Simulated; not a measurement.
Input:

Input:
```yaml
crystal:
  lattice:
    - [4.1046861111, 0.0, 0.0]
    - [-2.0523430556, 3.5547624468, 0.0]
    - [0.0, 0.0, 6.7071519385]
  atoms:
    - { symbol: Sr, position: [0.3333333333, 0.6666666667, 0.25] }
    - { symbol: Sr, position: [0.6666666667, 0.3333333333, 0.75] }
kpoints:
  mp_grid: { grid: [12, 12, 6] }
basis: { xc_grid: 2 }
hamiltonian:
  xc: lda
  pseudopotentials: { kind: paw }
scf:
  occupations: { method: gaussian, width: 0.1 }
relax:
  f_tol: 0.01
  max_steps: 60
  cell: { stress_tol: 0.004 }
output: { eigenvalues: true }
```

Output (shortened):

```
Pseudopotential: Sr, paw, valence charge 10
Functional definition: SPW92
Crystal: 2 atoms, lattice volume = 97.865 Å³
Basis set: ecut = 420 eV, 1919 PW (Γ), exchange–correlation on 60×60×90 points (8 copies of the dense FFT grid, shifted against one another)
Bands: 14, of which v1, the nominal top of the filled ones, is band 10 counted from 1 (9 counted from 0)
Symmetry: 24 space group operations
Space group: P63/mmc (ITA 194), of the structure as read, at distance tolerance 4.6e-5 Å
k-points: 76 of 864
SCF iter   1: F=—  HF=-6888.626422 eV  |F-HF|=—  |Δ(HF+E_count)|=         —  Δρ=3.81e-3  dr2=8.02e-3  ethr=1.77e-3  ⟨swp⟩=8.1  Hψ=7819  notcnv=0
preconditioner: auto → Kerker (q_TF=auto, 2.094 Å⁻¹)
SCF iter   2: F=—  HF=-6888.626085 eV  |F-HF|=—  |Δ(HF+E_count)|=   3.36e-4  Δρ=2.01e-3  dr2=3.28e-3  ethr=4.01e-5  ⟨swp⟩=2.4  Hψ=2233  notcnv=0
SCF iter   3: F=—  HF=-6888.625815 eV  |F-HF|=—  |Δ(HF+E_count)|=   2.70e-4  Δρ=3.15e-4  dr2=1.97e-4  ethr=1.64e-5  ⟨swp⟩=1.1  Hψ=1123  notcnv=0
SCF iter   4: F=—  HF=-6888.625787 eV  |F-HF|=—  |Δ(HF+E_count)|=   2.82e-5  Δρ=1.05e-4  dr2=6.33e-6  ethr=9.83e-7  ⟨swp⟩=2.2  Hψ=1488  notcnv=0
SCF iter   5: F=—  HF=-6888.625788 eV  |F-HF|=—  |Δ(HF+E_count)|=   2.95e-7  Δρ=4.39e-5  dr2=1.11e-6  ethr=3.16e-8  ⟨swp⟩=1.9  Hψ=1517  notcnv=0
SCF iter   6: F=-6888.625787 eV  HF=-6888.625787 eV  |F-HF|=6.75e-9  |Δ(HF+E_count)|=   7.09e-8  Δρ=3.80e-6  dr2=1.18e-8  ethr=5.00e-10  ⟨swp⟩=5.2  Hψ=6129  notcnv=0
SCF 1 converged in 6 iterations: F = -6888.625787 eV  dr2 = 1.18e-8
relax step   1: F+E_penalty+E_count = -6888.62578749 eV  Δ(F+E_penalty+E_count) = +0.000e0 eV  max|allowed force component| = 1.203e-16 eV/Å  Δτ_max = 0.0000 Å  P = -0.027 GPa  Ω = 97.865 Å³  (6 SCF iters, dr2 threshold 1.00e-7 eV, accepted)
Crystal: 2 atoms, lattice volume = 97.788 Å³
iter 1 solved again at ethr=2.15e-8 eV; its pass at ethr=3.10e-3 eV (dr2=4.31e-6 eV) is discarded
SCF iter   1: F=—  HF=-6888.625814 eV  |F-HF|=—  |Δ(HF+E_count)|=         —  Δρ=1.52e-5  dr2=2.85e-7  ethr=2.15e-8  ⟨swp⟩=3.0  Hψ=8988  notcnv=0
preconditioner: auto → Kerker (q_TF=auto, 2.094 Å⁻¹)
SCF iter   2: F=—  HF=-6888.625814 eV  |F-HF|=—  |Δ(HF+E_count)|=   9.23e-9  Δρ=1.00e-5  dr2=1.43e-7  ethr=1.42e-9  ⟨swp⟩=1.0  Hψ=1064  notcnv=0
SCF iter   3: F=-6888.625814 eV  HF=-6888.625814 eV  |F-HF|=9.30e-10  |Δ(HF+E_count)|=   3.00e-9  Δρ=1.74e-6  dr2=4.44e-9  ethr=2.66e-11  ⟨swp⟩=5.0  Hψ=4926  notcnv=0
SCF 2 converged in 3 iterations: F = -6888.625814 eV  dr2 = 4.44e-9
relax step   2: F+E_penalty+E_count = -6888.62581439 eV  Δ(F+E_penalty+E_count) = -2.691e-5 eV  max|allowed force component| = 5.551e-17 eV/Å  Δτ_max = 0.0000 Å  P = -0.018 GPa  Ω = 97.788 Å³  energy of the carried Pulay correction = +1.130e-6 eV  (3 SCF …
Crystal: 2 atoms, lattice volume = 97.644 Å³
iter 1 solved again at ethr=8.09e-8 eV; its pass at ethr=3.10e-3 eV (dr2=1.62e-5 eV) is discarded
SCF iter   1: F=—  HF=-6888.625836 eV  |F-HF|=—  |Δ(HF+E_count)|=         —  Δρ=2.74e-5  dr2=8.94e-7  ethr=8.09e-8  ⟨swp⟩=3.0  Hψ=8943  notcnv=0
preconditioner: auto → Kerker (q_TF=auto, 2.095 Å⁻¹)
SCF iter   2: F=—  HF=-6888.625836 eV  |F-HF|=—  |Δ(HF+E_count)|=   2.62e-7  Δρ=1.80e-5  dr2=4.42e-7  ethr=4.47e-9  ⟨swp⟩=1.0  Hψ=1064  notcnv=0
SCF iter   3: F=—  HF=-6888.625836 eV  |F-HF|=—  |Δ(HF+E_count)|=   2.45e-8  Δρ=2.94e-6  dr2=1.23e-8  ethr=2.21e-9  ⟨swp⟩=1.0  Hψ=1067  notcnv=0
SCF iter   4: F=-6888.625836 eV  HF=-6888.625836 eV  |F-HF|=2.09e-11  |Δ(HF+E_count)|=   2.44e-9  Δρ=5.58e-7  dr2=2.81e-10  ethr=1.13e-11  ⟨swp⟩=6.5  Hψ=4958  notcnv=0
SCF 3 converged in 4 iterations: F = -6888.625836 eV  dr2 = 2.81e-10
relax step   3: F+E_penalty+E_count = -6888.62583578 eV  Δ(F+E_penalty+E_count) = -2.139e-5 eV  max|allowed force component| = 1.041e-16 eV/Å  Δτ_max = 0.0000 Å  P = +0.000 GPa  Ω = 97.644 Å³  energy of the carried Pulay correction = +3.227e-6 eV  (4 SCF …
Crystal: 2 atoms, lattice volume = 97.644 Å³
iter 1 solved again at ethr=1.78e-7 eV; its pass at ethr=3.10e-3 eV (dr2=3.56e-5 eV) is discarded
SCF iter   1: F=—  HF=-6888.625836 eV  |F-HF|=—  |Δ(HF+E_count)|=         —  Δρ=1.66e-6  dr2=5.72e-10  ethr=1.78e-7  ⟨swp⟩=4.8  Hψ=12103  notcnv=0
preconditioner: auto → Kerker (q_TF=auto, 2.095 Å⁻¹)
SCF iter   2: F=—  HF=-6888.625833 eV  |F-HF|=—  |Δ(HF+E_count)|=   2.70e-6  Δρ=6.60e-7  dr2=2.11e-10  ethr=2.86e-12  ⟨swp⟩=4.0  Hψ=2838  notcnv=0
SCF iter   3: F=—  HF=-6888.625833 eV  |F-HF|=—  |Δ(HF+E_count)|=  2.55e-11  Δρ=2.96e-7  dr2=7.30e-11  ethr=1.06e-12  ⟨swp⟩=1.0  Hψ=1065  notcnv=0
SCF iter   4: F=—  HF=-6888.625833 eV  |F-HF|=—  |Δ(HF+E_count)|=  9.09e-13  Δρ=6.08e-8  dr2=4.97e-12  ethr=3.65e-13 (applied; sched 1.00e-12)  ⟨swp⟩=1.2  Hψ=1155  notcnv=0
SCF iter   5: F=—  HF=-6888.625833 eV  |F-HF|=—  |Δ(HF+E_count)|=  2.73e-12  Δρ=2.21e-8  dr2=4.01e-13  ethr=2.49e-14 (applied; sched 1.00e-12)  ⟨swp⟩=1.5  Hψ=1131  notcnv=0
SCF iter   6: F=-6888.625833 eV  HF=-6888.625833 eV  |F-HF|=1.82e-12  |Δ(HF+E_count)|=  9.09e-13  Δρ=1.24e-8  dr2=1.18e-13  ethr=1.00e-12  ⟨swp⟩=5.3  Hψ=4402  notcnv=0
SCF 4 converged in 6 iterations: F = -6888.625833 eV  dr2 = 1.18e-13
relax step   4: F+E_penalty+E_count = -6888.62583302 eV  Δ(F+E_penalty+E_count) = +2.761e-6 eV  max|allowed force component| = 1.272e-16 eV/Å  Δτ_max = 0.0000 Å  P = +0.000 GPa  Ω = 97.644 Å³  stress off target by 1.26e-4 GPa  SCF on the basis re-selected at …
basis re-selected at this cell: Δ(F+E_penalty+E_count) = +2.761e-6 eV, ΔP =  0.000 GPa vs the last step
the relaxation is at rest under the 24 symmetry operations that the run kept from its start: a minimum is not shown …
SCF converged after 6 iterations
Stability not checked: this state was not tested for a lower state beside it, because too few of the mixer's solves of this state at the end of the SCF gave a …
Free energy (F): -6888.625833 eV
Harris-Foulkes:  -6888.625833 eV  (|F-HF|=1.82e-12)
Internal energy: -6888.612888 eV  (E = F + TS)
E sigma→0 (E₀):  -6888.619360 eV
Entropy (-TS):   -0.012945 eV (-6.473 meV/atom)
Fermi energy:    5.728428 eV
--- Per-component energies (eV) ---
  E_band       = -255.437327
  E_kinetic    = 485.035841
  E_local      = -1484.617552  (includes V_loc(G=0)·N_el)
  E_nonlocal   = 414.283476
  E_hartree    = 367.641764
  E_xc         = -339.252586
  E_vxc        = -318.505593  (∫ρ·V_xc dr)
  E_paw        = -5194.395150  (= ΣΔE_a)
  E_vpaw       = -86.917022  (= ΣTr[D̂ρ^β])
  E_aug_tail   = -0.000003  (compensation charges beyond the density's cutoff)
  E_ewald      = -1137.896948
  E_core_change = 0.588271  (= ΣΔE_core)
  E_smearing   = -0.012945  (= −TS)
  E_closure    = 0.000000  (closes the sum)
  Σ components = -6888.625833   (vs F -6888.625833, Δ=0.00e0)
  [band-id]    e_kinetic+e_local+e_nonlocal+2·e_hartree+e_vxc+e_vpaw+e_augmentation_tail = -255.437326   (vs E_band -255.437327, Δ=1.14e-6)
--- Forces (eV/Å), atoms counted from 1 ---
  atom   1  Sr     0.00000000     0.00000000     0.00000000
  atom   2  Sr     0.00000000     0.00000000     0.00000000
  max |Σ_I F_I| component: 2.78e-17 eV/Å
--- Stress (GPa, compression-positive) ---
        0.000112       0.000000       0.000000
        0.000000       0.000112       0.000000
        0.000000       0.000000       0.000126
  P = ⅓ Tr σ = 0.0001 GPa (0.001 kbar)
--- Band table (eV; the first three rows and the last of 76) ---
  k-point 0: bands = ["-30.5776", "-30.5529", "-12.7604", "-12.4966", "-12.4966", "-12.4567", "-12.4563", "-12.4563", "1.8718", "4.4666", "5.9978", "8.0511", "8.0708", "8.0708"]
  k-point 1: bands = ["-30.5759", "-30.5546", "-12.7409", "-12.4939", "-12.4939", "-12.4779", "-12.4590", "-12.4590", "1.9981", "4.1856", "6.1630", "7.8937", "8.0295", "8.0295"]
  k-point 2: bands = ["-30.5714", "-30.5591", "-12.6870", "-12.5352", "-12.4866", "-12.4866", "-12.4664", "-12.4664", "2.3620", "3.5757", "6.5308", "7.4924", "7.9984", "7.9984"]
  k-point 75: bands = ["-30.5464", "-30.5464", "-12.6994", "-12.6994", "-12.6393", "-12.6393", "-12.5126", "-12.5126", "5.8556", "5.8556", "5.9245", "5.9245", "6.2774", "6.2774"]
--- Relaxed structure (3 steps of the walk, 3 accepted, 1 SCFs on fresh bases) ---
  F+E_penalty+E_count = -6888.62583302 eV   max|allowed force component| = 1.272e-16 eV/Å   (the final SCF, on the basis selected at the relaxed cell)
  cell:  # Å, volume = 97.6436 Å³
    - [4.098465307882272, 2.8823852770740452e-11, 0.0]
    - [-2.049232653966098, 3.549375073140846, 0.0]
    - [0.0, 0.0, 6.712291745321552]
  atoms:
    - { symbol: Sr, position: [0.3333333333333333, 0.6666666666666666, 0.25] }
    - { symbol: Sr, position: [0.6666666666666666, 0.33333333333333326, 0.7500000000000001] }
```

Cost: about 18 core-seconds (a rough figure) on shared cores.

Space group P6_3/mmc (hcp (Mg type)). The first step of the workflow began from a Materials Project structure, measured or hypothetical; the Crystallography Open Database files this formula in space group No. 194, but the cells were not matched. It is not the phase usual at ambient conditions (space group No. 225). The LDA relaxation kept the symmetry of its start; its stability against distortions is not shown here. Spin–orbit coupling is left out wherever it is not named.

Potentials: the later of the program's two PAW sets.

The program is a plane-wave DFT code.
